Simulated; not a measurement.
HfP$_{4}$Si$_{2}$:
```yaml
crystal:
  lattice:
    - [3.61727, 0.00000, 0.00000]
    - [-1.80863, 3.13264, 0.00000]
    - [0.00000, 0.00000, 45.00000]
  atoms:
    - { symbol: P, position: [0.33333, 0.66667, 0.39528] }
    - { symbol: Si, position: [0.66667, 0.33333, 0.41665] }
    - { symbol: P, position: [0.66667, 0.33333, 0.46608] }
    - { symbol: Hf, position: [0.00000, 0.00000, 0.50000] }
    - { symbol: P, position: [0.33333, 0.66667, 0.53392] }
    - { symbol: Si, position: [0.33333, 0.66667, 0.58335] }
    - { symbol: P, position: [0.66667, 0.33333, 0.60472] }
```
Free-standing layer in the xy plane with vacuum along z and no interaction between images.

In-plane strain on the PBE-relaxed layer, atoms relaxed; the unnamed program at the PBE level (PAW). Strained cells keep their symmetry and size, so buckling under compression is not allowed; words on stability below refer to the unstrained layer.

```json
[
 {"strain x / y (%)": "-2 / -2", "ΔE (meV/atom)": "8.6", "tension xx (N/m)": "-4.40", "tension yy (N/m)": "-4.40", "thickness (Å)": "9.54", "work function (eV)": "4.92"},
 {"strain x / y (%)": "-1 / 0", "ΔE (meV/atom)": "[?]", "tension xx (N/m)": "[?]", "tension yy (N/m)": "[?]", "thickness (Å)": "[?]", "work function (eV)": "[?]"},
 {"strain x / y (%)": "0 / 0", "ΔE (meV/atom)": "0.0", "tension xx (N/m)": "-0.01", "tension yy (N/m)": "-0.01", "thickness (Å)": "9.42", "work function (eV)": "5.02"},
 {"strain x / y (%)": "1 / 0", "ΔE (meV/atom)": "0.8", "tension xx (N/m)": "1.64", "tension yy (N/m)": "0.42", "thickness (Å)": "9.40", "work function (eV)": "5.04"},
 {"strain x / y (%)": "2 / 2", "ΔE (meV/atom)": "[?]", "tension xx (N/m)": "[?]", "tension yy (N/m)": "[?]", "thickness (Å)": "[?]", "work function (eV)": "[?]"}
]
```

**Question.** Complete the blanks.

**Answer.** 
- -1 / 0, ΔE (meV/atom): 0.8
- -1 / 0, tension xx (N/m): -1.66
- -1 / 0, tension yy (N/m): -0.47
- -1 / 0, thickness (Å): 9.45
- -1 / 0, work function (eV): 5.00
- 2 / 2, ΔE (meV/atom): 8.3
- 2 / 2, tension xx (N/m): 3.98
- 2 / 2, tension yy (N/m): 3.98
- 2 / 2, thickness (Å): 9.32
- 2 / 2, work function (eV): 5.10

Space group P-3m1 (MA2Z4 (octahedral core, outer Z over the far inner Z)-type). The layer was typed in or built on a layer type; whether it exists free-standing was not checked. Symmetry was held in the PBE relaxation; its stability against distortions is not shown here. No spin polarisation was allowed. Scalar-relativistic: spin–orbit coupling is off unless named, which matters more the heavier the elements.

Potentials: the later of the program's two PAW sets.
